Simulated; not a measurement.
# Is this La2S stable against decomposition?

Theory: DFT PBE, scalar-relativistic, plane waves, PAW. All cells share a 420 eV cutoff and Γ-centred k meshes spaced at most about 0.3 Å⁻¹ (about 0.25 or finer for metals, 2π included). No spin polarisation.

Formation energies are uncorrected and refer to the elements' standard structures at the same level.

These are static total energies at zero pressure. In LaS Fm-3m an odd number of electrons in the primitive cell allows no gap without spin; a larger cell or a magnetic state could open one. The reference form of S is held partly by dispersion forces, which this level lacks.

The competitors are the elements and 5 reference phases of this chemical system (from databases or known types: La10S19, La2S3, La3S4, LaS, LaS2), relaxed at the same level; other known phases may be missing.

The candidate was reached from: Ga2Au type (Fm-3m).

```cif
data_structure
_symmetry_space_group_name_H-M 'Fm-3m'
_symmetry_Int_Tables_number 225
_cell_length_a 6.9879
_cell_length_b 6.9879
_cell_length_c 6.9879
_cell_angle_alpha 90.000
_cell_angle_beta 90.000
_cell_angle_gamma 90.000
_cell_volume 341.23
loop_
_atom_site_label
_atom_site_type_symbol
_atom_site_symmetry_multiplicity
_atom_site_Wyckoff_symbol
_atom_site_fract_x
_atom_site_fract_y
_atom_site_fract_z
_atom_site_occupancy
La1 La 8 c 0.25000 0.75000 0.75000 1
S1 S 4 b 0.50000 0.00000 0.00000 1
```

The lowest competing mixture at this composition:

```csv
phase,space group,source,share of atoms,ΔE_f (eV/atom)
La,-,element,0.3333,0.000
LaS,Fm-3m (No. 225),Materials Project,0.6667,-2.173
```

Problem. What are the hull's energy here, the candidate's formation energy and its margin?

Solution. The hull lies at -1.449 eV/atom, the weighted sum of the last column. The candidate has -1.057 eV/atom, which is 0.39 eV/atom above it. The candidate matches no cell in the subsets of the Crystallography Open Database and the Materials Project at hand. The margin is far too high for a likely synthesis. It has the anti-fluorite type.
